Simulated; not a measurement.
The relaxed structure here is a generated cell of Al2Au: the first start was made by placing the elements on the sites of a structure type, and the end was not matched to a known phase here, so it may be hypothetical.

One starting cell of Al2Au (a generated cell, Al2Au built in the AFLOW prototype A2B_tI12_141_e_a (C5, as in TiO2)) was relaxed twice with the program (plane waves, PAW, scalar-relativistic): with PBEsol at 420 eV and with PBE at 420 eV. The PBEsol result:

```cif
data_Al4Au2
_chemical_formula_sum 'Al4 Au2'
_space_group_name_H-M_alt 'P 1'
_space_group_IT_number 1
_cell_length_a 5.45886
_cell_length_b 5.45886
_cell_length_c 5.45886
_cell_angle_alpha 123.415
_cell_angle_beta 123.415
_cell_angle_gamma 84.180
loop_
_space_group_symop_operation_xyz
  'x, y, z'
loop_
_atom_site_label
_atom_site_type_symbol
_atom_site_fract_x
_atom_site_fract_y
_atom_site_fract_z
_atom_site_occupancy
Al1 Al 0.32361 0.32361 0.00000 1
Al2 Al 0.42639 0.92639 0.50000 1
Al3 Al 0.67639 0.67639 0.00000 1
Al4 Al 0.07361 0.57361 0.50000 1
Au1 Au 0.75000 0.25000 0.50000 1
Au2 Au 0.00000 0.00000 0.00000 1
```

| quantity | PBEsol | PBE |
|---|---|---|
| space group | I4₁/amd | I4₁/amd |
| volume (Å³/atom) | 18.08 | … |
| a (Å) | 5.175 | … |
| c (Å) | 8.102 | … |
| gap (eV, no spin-orbit coupling) | 0.00 | … |

**Question.** What does PBE give for the same quantities?

**Answer.** 
- volume (Å³/atom), PBE: 18.71
- a (Å), PBE: 5.239
- c (Å), PBE: 8.179
- gap (eV, no spin-orbit coupling), PBE: 0.00

Both levels end in the same structure; PBE's volume is 3.5 % larger. Neither column is exact.

No spin polarisation in the result.

The run could not lose the symmetry of its start: the end is stationary, and may be a saddle point rather than a minimum.

The program is a first-principles code.
